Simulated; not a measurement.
The following input was run with an electronic-structure code.

```yaml
crystal:
  lattice:
    - [4.1906952775, 0.0, 0.0]
    - [0.0, 3.9373534975, 0.0]
    - [0.0, 0.0, 4.1906952775]
  atoms:
    - { symbol: Zn, position: [0.0, -0.1021400499, 0.0] }
    - { symbol: Ge, position: [0.0, 0.538376635, 0.5] }
    - { symbol: Ge, position: [0.5, 0.0253867799, 0.5] }
    - { symbol: Ge, position: [0.5, 0.538376635, 0.0] }
basis:
  ecutwfc: 420
kpoints:
  mp_grid: { grid: [10, 10, 10] }
hamiltonian:
  xc: pbe
scf:
  occupations: { method: gaussian, width: 0.1 }
output:
  forces: true
  stress: true
  eigenvalues: true
```

Command:
```bash
dft run input.yaml --threads 1 --pin off --max-ram 1331MiB --backend cpu --events-out ev --progress --plain --runs-dir out
```

All numbers below come from DFT PBE, scalar-relativistic, plane waves, PAW.

From the run's log, abridged (iterations and final results):

```
SCF iter   1: F=—  HF=-16202.411055 eV  |F-HF|=—  |Δ(HF+E_count)|=         —  Δρ=1.42e-3  dr2=2.06e-3  ethr=1.77e-3  ⟨swp⟩=5.6  Hψ=16547  notcnv=0  defer=10
SCF iter   2: F=—  HF=-16202.410135 eV  |F-HF|=—  |Δ(HF+E_count)|=   9.20e-4  Δρ=8.65e-4  dr2=7.87e-4  ethr=3.81e-6  ⟨swp⟩=1.0  Hψ=5169  notcnv=0  defer=15
SCF iter   3: F=—  HF=-16202.410113 eV  |F-HF|=—  |Δ(HF+E_count)|=   2.17e-5  Δρ=4.44e-4  dr2=9.76e-5  ethr=1.46e-6  ⟨swp⟩=2.1  Hψ=5856  notcnv=0  defer=15
SCF iter   4: F=—  HF=-16202.410041 eV  |F-HF|=—  |Δ(HF+E_count)|=   7.15e-5  Δρ=1.40e-4  dr2=1.48e-5  ethr=1.81e-7  ⟨swp⟩=2.0  Hψ=6690  notcnv=0  defer=15
SCF iter   5: F=—  HF=-16202.410066 eV  |F-HF|=—  |Δ(HF+E_count)|=   2.51e-5  Δρ=5.34e-5  dr2=3.26e-6  ethr=2.74e-8  ⟨swp⟩=2.3  Hψ=7186  notcnv=0  defer=15
SCF iter   6: F=—  HF=-16202.410066 eV  |F-HF|=—  |Δ(HF+E_count)|=   3.72e-7  Δρ=2.26e-5  dr2=6.98e-7  ethr=6.04e-9  ⟨swp⟩=2.2  Hψ=6743  notcnv=0  defer=15
SCF iter   7: F=-16202.410066 eV  HF=-16202.410066 eV  |F-HF|=3.51e-8  |Δ(HF+E_count)|=   9.47e-8  Δρ=9.14e-6  dr2=8.52e-8  ethr=1.85e-10  ⟨swp⟩=6.0  Hψ=17343  notcnv=0
SCF 1 converged in 7 iterations: F = -16202.410066 eV  dr2 = 8.52e-8
SCF converged after 7 iterations
Free energy (F): -16202.410066 eV
Harris-Foulkes:  -16202.410066 eV  (|F-HF|=3.51e-8)
Internal energy: -16202.402202 eV  (E = F + TS)
E sigma→0 (E₀):  -16202.406134 eV
Entropy (-TS):   -0.007864 eV (-1.966 meV/atom)
Fermi energy:    11.729969 eV
--- Per-component energies (eV) ---
  E_band       = -262.371919
  E_kinetic    = 466.022877
  E_local      = -7925.663351  (includes V_loc(G=0)·N_el)
  E_nonlocal   = 1857.720624
  E_hartree    = 3449.851106
  E_xc         = -366.638562
  E_vxc        = -248.991814  (∫ρ·V_xc dr)
  E_paw        = -7873.982723  (= ΣΔE_a)
  E_vpaw       = -1311.154570  (= ΣTr[D̂ρ^β])
  E_aug_tail   = 0.000621  (compensation charges beyond the density's cutoff)
  E_ewald      = -5809.712794
  E_smearing   = -0.007864  (= −TS)
--- Forces (eV/Å), atoms counted from 1 ---
  atom   1  Zn     0.00000000     1.29250945     0.00000000
  atom   2  Ge     0.00000000    -0.99794065     0.00000000
  atom   3  Ge     0.00000000     0.70339654     0.00000000
  atom   4  Ge     0.00000000    -0.99794065     0.00000000
--- Stress (GPa, compression-positive) ---
        9.885150       0.000000       0.000000
        0.000000       8.609216       0.000000
        0.000000       0.000000       9.885150
  P = ⅓ Tr σ = 9.4598 GPa (94.598 kbar)
--- Band table (eV; the first three rows and the last of 126) ---
  k-point 0: bands = ["-13.1415", "-13.1327", "-13.1327", "-13.1286", "-13.0813", "-13.0643", "-13.0417", "-13.0417", "-13.0298", "-12.9889", "-12.9805", "-12.9625", "-12.9540", "-12.9219", "-12.9219", "-1.5938", "3.5094", "3.9028", "4.0201", "4.0201", "4.0995", "6.5890", "6.5997", "7.3974", "7.3974", "8.5158", "10.7110", "14.3014", "14.3014", "14.9466", "16.7377", "16.7618", "16.7618"]
  k-point 1: bands = ["-13.1378", "-13.1320", "-13.1286", "-13.1257", "-13.0796", "-13.0636", "-13.0423", "-13.0418", "-13.0312", "-12.9892", "-12.9843", "-12.9633", "-12.9558", "-12.9266", "-12.9219", "-1.5110", "3.4565", "3.9043", "4.0159", "4.0206", "4.0883", "5.6144", "6.6376", "7.4993", "8.3603", "8.5882", "11.0132", "13.8371", "13.8737", "14.6656", "16.1737", "16.6141", "16.7040"]
  k-point 2: bands = ["-13.1305", "-13.1267", "-13.1185", "-13.1154", "-13.0752", "-13.0612", "-13.0440", "-13.0424", "-13.0356", "-12.9972", "-12.9884", "-12.9656", "-12.9606", "-12.9397", "-12.9220", "-1.2641", "3.1658", "3.9092", "4.0065", "4.0204", "4.0616", "4.6280", "6.7614", "7.7981", "8.7981", "9.3037", "12.0143", "12.9079", "12.9566", "13.9030", "15.0704", "16.5758", "16.7927"]
  k-point 125: bands = ["-13.1001", "-13.1001", "-13.0912", "-13.0888", "-13.0887", "-13.0840", "-13.0840", "-13.0306", "-13.0201", "-13.0201", "-12.9816", "-12.9773", "-12.9535", "-12.9535", "-12.9409", "2.7559", "2.7559", "3.0751", "4.0867", "4.1748", "4.8040", "4.9027", "4.9027", "5.7783", "5.8252", "6.8521", "6.8521", "9.2371", "18.5792", "18.6514", "19.5534", "19.5534", "19.7647"]
```

The run converged.

Timing: the PBE single point behind this (4 atoms in its input) needed 11 s of wall time on one thread (processor not recorded). The program was a development build.
